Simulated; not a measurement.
Input file for the program:

Input:
```yaml
crystal:
  lattice:
    - [0.0, 2.0348881064, 2.0348881064]
    - [2.0348881064, 0.0, 2.0348881064]
    - [2.0348881064, 2.0348881064, 0.0]
  atoms:
    - { symbol: Al, position: [0.0, 0.0, 0.0] }
    - { symbol: N, position: [0.5, 0.5, 0.5] }
kpoints:
  mp_grid: { grid: [12, 12, 12] }
  band_path:
    path:
      - [[0.0, 0.0, 0.0], [0.5, 0.0, 0.5], [0.625, 0.25, 0.625]]  # Γ-X-U
      - [[0.375, 0.375, 0.75], [0.0, 0.0, 0.0], [0.5, 0.5, 0.5], [0.5, 0.25, 0.75], [0.5, 0.0, 0.5]]  # K-Γ-L-W-X
      - [VBM, CBM]
    npoints: 18
basis: { xc_grid: 2 }
hamiltonian:
  xc: pbe
  pseudopotentials: { paw: { folder: ./paw }, kind: paw }
scf:
  n_extra_bands: 8
  convergence: { dr2_threshold: 0.0000000001 }
  occupations: { method: fixed }
checkpoint: { write: static.run }
output:
  forces: true
  stress: true
  eigenvalues: true
  cutoff_correction: 700 eV
  dos:
    e_range: [-15.0, 12.0]
    de: 0.05
    nscf_kmesh: { grid: [18, 18, 18] }
    projected: { site_lists: { cell: [Al, N] } }
```

Output (shortened):

```
Pseudopotential: Al, paw, valence charge 3
Pseudopotential: N, paw, valence charge 5
Functional definition: PBE
Crystal: 2 atoms, lattice volume = 16.852 Å³
Basis set: ecut = 420 eV, 331 PW (Γ), exchange–correlation on 40×40×40 points (8 copies of the dense FFT grid, shifted against one another)
Bands: 12, of which v1, the nominal top of the filled ones, is band 4 counted from 1 (3 counted from 0)
Symmetry: 48 space group operations
Space group: Fm-3m (ITA 225), of the structure as read, at distance tolerance 2.6e-5 Å
k-points: 72 of 1728
SCF iter   1: F=—  HF=-924.934369 eV  |F-HF|=—  |Δ(HF+E_count)|=         —  Δρ=1.30e-1  dr2=3.26e0  ethr=3.10e-3  ⟨swp⟩=4.0  Hψ=4386  notcnv=0  defer=362
preconditioner: auto → none
SCF iter   2: F=—  HF=-924.033360 eV  |F-HF|=—  |Δ(HF+E_count)|=   9.01e-1  Δρ=6.43e-2  dr2=3.73e-1  ethr=3.10e-3  ⟨swp⟩=2.3  Hψ=2048  notcnv=0  defer=297
SCF iter   3: F=—  HF=-923.928211 eV  |F-HF|=—  |Δ(HF+E_count)|=   1.05e-1  Δρ=2.10e-2  dr2=3.63e-2  ethr=3.10e-3  ⟨swp⟩=2.5  Hψ=1199  notcnv=0  defer=413
SCF iter   4: F=—  HF=-923.920514 eV  |F-HF|=—  |Δ(HF+E_count)|=   7.70e-3  Δρ=7.66e-4  dr2=5.55e-5  ethr=4.54e-4  ⟨swp⟩=2.0  Hψ=915  notcnv=0  defer=426
SCF iter   5: F=—  HF=-923.920572 eV  |F-HF|=—  |Δ(HF+E_count)|=   5.79e-5  Δρ=1.42e-4  dr2=1.02e-6  ethr=6.94e-7  ⟨swp⟩=2.0  Hψ=995  notcnv=0  defer=350
SCF iter   6: F=—  HF=-923.920573 eV  |F-HF|=—  |Δ(HF+E_count)|=   1.26e-6  Δρ=1.05e-5  dr2=7.59e-9  ethr=1.28e-8  ⟨swp⟩=2.0  Hψ=1116  notcnv=0  defer=169
SCF iter   7: F=-923.920573 eV  HF=-923.920573 eV  |F-HF|=1.81e-11  |Δ(HF+E_count)|=   4.32e-9  Δρ=4.47e-7  dr2=1.24e-11  ethr=1.25e-12  ⟨swp⟩=7.0  Hψ=4784  notcnv=0
SCF 1 converged in 7 iterations: F = -923.920573 eV  dr2 = 1.24e-11
NSCF: frozen V_eff on 16 k-points
NSCF: frozen V_eff on 16 k-points
NSCF: frozen V_eff on 16 k-points
NSCF: frozen V_eff on 7 k-points
NSCF: frozen V_eff on 5 k-points
NSCF: frozen V_eff on 5 k-points
NSCF: frozen V_eff on 5 k-points
NSCF: frozen V_eff on 5 k-points
NSCF: frozen V_eff on 5 k-points
NSCF: frozen V_eff on 129 k-points
NSCF: frozen V_eff on 195 k-points
SCF converged after 7 iterations
Free energy (F): -923.920573 eV
Harris-Foulkes:  -923.920573 eV  (|F-HF|=1.81e-11)
Internal energy: -923.920573 eV  (E = F + TS)
E sigma→0 (E₀):  -923.920573 eV
Estimated correction to a cutoff of 700 eV: -0.002484 eV
Fermi energy:    10.943261 eV
--- Per-component energies (eV) ---
  E_band       = 37.177426
  E_kinetic    = 159.291649
  E_local      = -157.520305  (includes V_loc(G=0)·N_el)
  E_nonlocal   = 43.274324
  E_hartree    = 62.196377
  E_xc         = -100.107155
  E_vxc        = -108.557930  (∫ρ·V_xc dr)
  E_paw        = -597.445090  (= ΣΔE_a)
  E_vpaw       = -23.703927  (= ΣTr[D̂ρ^β])
  E_aug_tail   = 0.000873  (compensation charges beyond the density's cutoff)
  E_ewald      = -333.611246
  E_smearing   =  0.000000  (= −TS)
  E_closure    = 0.000000  (closes the sum)
  Σ components = -923.920573   (vs F -923.920573, Δ=0.00e0)
  [band-id]    e_kinetic+e_local+e_nonlocal+2·e_hartree+e_vxc+e_vpaw+e_augmentation_tail = 37.177438   (vs E_band 37.177426, Δ=1.22e-5)
--- Forces (eV/Å), atoms counted from 1 ---
  atom   1  Al     0.00000000     0.00000000     0.00000000
  atom   2  N      0.00000000     0.00000000     0.00000000
  max |Σ_I F_I| component: 0.0 eV/Å
--- Stress (GPa, compression-positive) ---
        0.002901       0.000000       0.000000
        0.000000       0.002901       0.000000
        0.000000       0.000000       0.002901
  P = ⅓ Tr σ = 0.0029 GPa (0.029 kbar)
--- Band table (eV; the first three rows and the last of 72) ---
  k-point 0: bands = ["-6.4129", "10.9433", "10.9433", "10.9433", "16.3318", "22.9850", "22.9850", "22.9850", "28.1456", "28.4599", "28.4599", "29.5170"]
  k-point 1: bands = ["-6.2732", "10.2080", "10.8595", "10.8595", "16.8110", "22.3012", "23.1979", "23.1979", "27.1733", "27.1733", "28.9553", "29.9010"]
  k-point 2: bands = ["-5.8627", "8.5634", "10.6430", "10.6430", "17.5393", "21.5804", "23.5022", "23.5022", "26.2802", "26.2802", "28.5158", "32.7796"]
  k-point 71: bands = ["-2.1415", "5.3582", "5.3582", "7.0885", "18.8523", "21.5415", "21.5415", "22.9798", "29.9177", "29.9177", "35.4821", "38.3884"]
```

Cost: around 6 core-seconds (rough) on shared cores.

This is a known high-pressure phase of the composition, computed here at zero pressure and temperature. The cell was relaxed with PBE under the symmetry of its start; whether a distortion lowers the energy is not shown.

Potentials: the earlier of the program's two PAW sets.

The program is a plane-wave DFT code.
